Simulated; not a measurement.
Unnamed-code input:

Unnamed-code input:
```yaml
crystal:
  lattice:
    - [4.0521676162, 0.0, 0.0]
    - [0.0, 4.0521676162, 0.0]
    - [0.0, 0.0, 4.0521676162]
  atoms:
    - { symbol: K, position: [0.0, 0.0, 0.0] }
    - { symbol: Zn, position: [0.5, 0.5, 0.5] }
    - { symbol: F, position: [0.5, 0.5, 0.0] }
    - { symbol: F, position: [0.0, 0.5, 0.5] }
    - { symbol: F, position: [0.5, 0.0, 0.5] }
kpoints:
  mp_grid: { grid: [7, 7, 7] }
  band_path:
    path:
      - [[0.0, 0.0, 0.0], [0.0, 0.5, 0.0], [0.5, 0.5, 0.0], [0.0, 0.0, 0.0], [0.5, 0.5, 0.5], [0.0, 0.5, 0.0]]  # Γ-X-M-Γ-R-X
      - [[0.5, 0.5, 0.5], [0.5, 0.5, 0.0]]  # R-M
      - [VBM, CBM]
    npoints: 18
basis: { xc_grid: 2 }
hamiltonian:
  xc: pbesol
  pseudopotentials: { kind: paw }
scf:
  n_extra_bands: 10
  convergence: { dr2_threshold: 0.0000000001 }
  occupations: { method: fixed }
checkpoint: { write: static.run }
output:
  forces: true
  stress: true
  eigenvalues: true
  cutoff_correction: 700 eV
  dos:
    e_range: [-15.0, 12.0]
    de: 0.05
    nscf_kmesh: { grid: [10, 10, 10] }
    projected: { site_lists: { cell: [F, K, Zn] } }
```

Output (shortened):

```
Pseudopotentials: kind: paw
Pseudopotential: K, paw, valence charge 9
Pseudopotential: Zn, paw, valence charge 12
Pseudopotential: F, paw, valence charge 7
Functional definition: PBEsol
Crystal: 5 atoms, lattice volume = 66.537 Å³
Basis set: ecut = 420 eV, 1309 PW (Γ), exchange–correlation on 60×60×60 points (8 copies of the dense FFT grid, shifted against one another)
Bands: 31, of which v1, the nominal top of the filled ones, is band 21 counted from 1 (20 counted from 0)
Symmetry: 48 space group operations
Space group: Pm-3m (ITA 221), of the structure as read, at distance tolerance 4.1e-5 Å
k-points: 20 of 343
PAW frozen core: K, regenerated for the run's functional, and the local potential with it
PAW frozen core: Zn, regenerated for the run's functional, and the local potential with it
PAW frozen core: F, regenerated for the run's functional, and the local potential with it
Initial wavefunctions: pseudopotential atomic-orbital guess
Eigensolver: davidson
Functional: x = pbesol(κ = 0.804, μ = 0.12345679012345678), c = pbesol(β = 0.046)
SCF iter   1: F=—  HF=-7202.679883 eV  |F-HF|=—  |Δ(HF+E_count)|=         —  Δρ=1.47e-2  dr2=9.02e-2  ethr=1.77e-3  ⟨swp⟩=4.7  Hψ=2607  notcnv=0  defer=91
all-band conjugate gradients solve this SCF's bands
preconditioner: auto → Resta (q_TF=auto, 2.527 Å⁻¹)
SCF iter   2: F=—  HF=-7202.652941 eV  |F-HF|=—  |Δ(HF+E_count)|=   2.69e-2  Δρ=2.64e-3  dr2=1.73e-3  ethr=2.15e-4  ⟨swp⟩=2.0  Hψ=1166  notcnv=0  defer=154
SCF iter   3: F=—  HF=-7202.652756 eV  |F-HF|=—  |Δ(HF+E_count)|=   1.85e-4  Δρ=1.05e-3  dr2=4.78e-4  ethr=4.12e-6  ⟨swp⟩=2.3  Hψ=949  notcnv=0  defer=156
SCF iter   4: F=—  HF=-7202.652836 eV  |F-HF|=—  |Δ(HF+E_count)|=   8.03e-5  Δρ=4.15e-4  dr2=6.71e-5  ethr=1.14e-6  ⟨swp⟩=2.3  Hψ=933  notcnv=0  defer=156
SCF iter   5: F=—  HF=-7202.652842 eV  |F-HF|=—  |Δ(HF+E_count)|=   5.41e-6  Δρ=9.98e-5  dr2=4.90e-6  ethr=1.60e-7  ⟨swp⟩=2.0  Hψ=829  notcnv=0  defer=56
SCF iter   6: F=—  HF=-7202.652850 eV  |F-HF|=—  |Δ(HF+E_count)|=   8.40e-6  Δρ=2.62e-5  dr2=5.17e-7  ethr=1.17e-8  ⟨swp⟩=2.0  Hψ=848  notcnv=0  defer=55
SCF iter   7: F=—  HF=-7202.652849 eV  |F-HF|=—  |Δ(HF+E_count)|=   9.70e-7  Δρ=4.50e-6  dr2=1.96e-8  ethr=1.23e-9  ⟨swp⟩=2.0  Hψ=892  notcnv=0  defer=55
SCF iter   8: F=—  HF=-7202.652849 eV  |F-HF|=—  |Δ(HF+E_count)|=   1.47e-8  Δρ=1.04e-6  dr2=9.98e-10  ethr=4.68e-11  ⟨swp⟩=2.0  Hψ=839  notcnv=0  defer=55
SCF iter   9: F=-7202.652849 eV  HF=-7202.652849 eV  |F-HF|=2.91e-11  |Δ(HF+E_count)|=  3.98e-10  Δρ=2.44e-7  dr2=2.06e-11  ethr=1.00e-12  ⟨swp⟩=9.9  Hψ=3399  notcnv=0
SCF 1 converged in 9 iterations: F = -7202.652849 eV  dr2 = 2.06e-11
NSCF: frozen V_eff on 20 k-points
NSCF: frozen V_eff on 20 k-points
NSCF: frozen V_eff on 20 k-points
NSCF: frozen V_eff on 12 k-points
NSCF: frozen V_eff on 6 k-points
NSCF: frozen V_eff on 6 k-points
NSCF: frozen V_eff on 6 k-points
NSCF: frozen V_eff on 6 k-points
NSCF: frozen V_eff on 3 k-points
NSCF: frozen V_eff on 129 k-points
NSCF: frozen V_eff on 56 k-points
SCF converged after 9 iterations
Free energy (F): -7202.652849 eV
Harris-Foulkes:  -7202.652849 eV  (|F-HF|=2.91e-11)
Internal energy: -7202.652849 eV  (E = F + TS)
E sigma→0 (E₀):  -7202.652849 eV
Estimated correction to a cutoff of 700 eV: -0.022660 eV
Fermi energy:    3.955042 eV
--- Per-component energies (eV) ---
  E_band       = -153.930825
  E_kinetic    = 1003.889397
  E_local      = -4053.231838  (includes V_loc(G=0)·N_el)
  E_nonlocal   = 860.749952
  E_hartree    = 1595.984405
  E_xc         = -503.781032
  E_vxc        = -518.998535  (∫ρ·V_xc dr)
  E_paw        = -3142.744493  (= ΣΔE_a)
  E_vpaw       = -638.314085  (= ΣTr[D̂ρ^β])
  E_aug_tail   = 0.005705  (compensation charges beyond the density's cutoff)
  E_ewald      = -2964.557515
  E_core_change = 1.032568  (= ΣΔE_core)
  E_smearing   =  0.000000  (= −TS)
  E_closure    =  0.000000  (closes the sum)
  Σ components = -7202.652849   (vs F -7202.652849, Δ=0.00e0)
  [band-id]    e_kinetic+e_local+e_nonlocal+2·e_hartree+e_vxc+e_vpaw+e_augmentation_tail = -153.930594   (vs E_band -153.930825, Δ=2.31e-4)
--- Forces (eV/Å), atoms counted from 1 ---
  atom   1  K      0.00000000     0.00000000     0.00000000
  atom   2  Zn     0.00000000     0.00000000     0.00000000
  atom   3  F      0.00000000     0.00000000     0.00000000
  atom   4  F      0.00000000     0.00000000     0.00000000
  atom   5  F      0.00000000     0.00000000     0.00000000
  max |Σ_I F_I| component: 0.0 eV/Å
--- Stress (GPa, compression-positive) ---
        0.011913       0.000000       0.000000
        0.000000       0.011913       0.000000
        0.000000       0.000000       0.011913
  P = ⅓ Tr σ = 0.0119 GPa (0.119 kbar)
  The stress holds the Pulay correction. Without it, at fixed plane waves, as pw.x and ABINIT print it: P = -0.6492 GPa
  The stress includes an estimate of the error left by incomplete SCF convergence (largest component -0.0001 GPa).
--- Band table (eV; the first three rows and the last of 20) ---
  k-point 0: bands = ["-22.7751", "-17.3825", "-16.7406", "-16.7406", "-6.3347", "-6.3347", "-6.3347", "-0.0765", "-0.0765", "-0.0765", "0.6177", "0.6177", "0.6177", "0.9621", "0.9621", "2.0452", "2.0452", "2.0452", "2.2522", "2.2522", "2.2522", "7.7760", "12.7135", "12.7135", "13.3663", "15.0499", "15.0499", "15.0499", "18.0629", "18.0629", "18.0629"]
  k-point 1: bands = ["-22.7708", "-17.3580", "-16.7637", "-16.7393", "-6.3341", "-6.3258", "-6.3258", "-0.4816", "-0.0672", "-0.0672", "0.5498", "0.5498", "0.6186", "0.9622", "1.2020", "2.0029", "2.0714", "2.0714", "2.2272", "2.2627", "2.2627", "8.1821", "12.8702", "12.8829", "13.5662", "15.0595", "15.0595", "15.1052", "17.8985", "18.2147", "18.2147"]
  k-point 2: bands = ["-22.7610", "-17.2955", "-16.8231", "-16.7363", "-6.3326", "-6.3057", "-6.3057", "-1.0662", "-0.0318", "-0.0318", "0.3924", "0.3924", "0.6204", "0.9625", "1.3077", "1.9094", "2.0890", "2.0890", "2.3083", "2.3188", "2.3188", "9.2030", "12.8906", "13.2808", "14.3659", "15.0759", "15.0759", "15.2385", "17.5577", "18.6571", "18.6571"]
  k-point 19: bands = ["-22.7256", "-16.9237", "-16.8868", "-16.8868", "-6.4868", "-6.4868", "-6.4687", "-2.1246", "-1.1930", "-1.1930", "-0.2602", "-0.2294", "-0.2294", "2.1425", "2.1722", "2.1722", "2.5624", "2.5624", "2.5983", "3.9441", "3.9441", "12.2479", "12.6105", "12.6105", "14.4170", "15.9286", "16.1674", "16.1674", "17.3086", "17.6405", "17.6405"]
  band table: 31 of 31 bands, residual norms ≤ 1.0e-3 eV
```

Cost: around 19 core-seconds (rough) on shared cores.

Symmetry was held in the PBEsol relaxation.

Potentials: the later of the program's two PAW sets.

The unnamed code is a plane-wave DFT program.
